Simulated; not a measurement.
MgSnO3:
```xyz
5
Lattice="3.9858 0.0000 0.0000 0.0000 3.9858 0.0000 0.0000 0.0000 3.9858" Properties=species:S:1:pos:R:3 pbc="T T T"
Mg     0.0000     0.0000     0.0000
Sn     1.9929     1.9929     1.9929
O      0.0000     1.9929     1.9929
O      1.9929     1.9929     0.0000
O      1.9929     0.0000     1.9929
```

Relaxed with PBEsol. Special points in fractions of this cell's reciprocal vectors: Γ (0.000, 0.000, 0.000); X (0.000, 0.500, 0.000); M (0.500, 0.500, 0.000); R (0.500, 0.500, 0.500).

**Question.** List the band energies nearest the valence-band maximum at these points for DFT-PBEsol with PAW potentials.

**Answer.** In eV from the valence-band maximum; about four levels below and three above (degenerate sets whole), none deeper than 8.9 eV; points with the same levels are listed once.

| k | below | above |
|---|---|---|
| Γ | -1.23 -1.23 -1.23 -1.12 -1.12 -1.12 | 0.97 2.61 8.96 8.96 |
| X | -1.64 -1.64 -1.59 -1.13 -1.13 | 4.35 5.11 6.69 |
| M | -1.53 -1.53 -0.59 -0.03 | 4.73 7.06 7.06 |
| R | -0.58 -0.58 0.00 0.00 0.00 | 2.65 7.53 7.53 7.53 |

Space group Pm-3m (cubic perovskite). A made-up cell: these elements were put on the sites of a structure type; neither database checked (COD, Materials Project) lists it. Its standing as an ambient phase is unchecked. The cell was relaxed with PBEsol under the symmetry of its start. At this level the phase is dynamically unstable (imaginary phonons). Scalar-relativistic: spin–orbit coupling is off unless named, which matters more the heavier the elements.

Potentials: the earlier of the program's two PAW sets. The files were generated under PBE; for other functionals the program regenerates the frozen cores, and for LDA and PBEsol the local potential too.
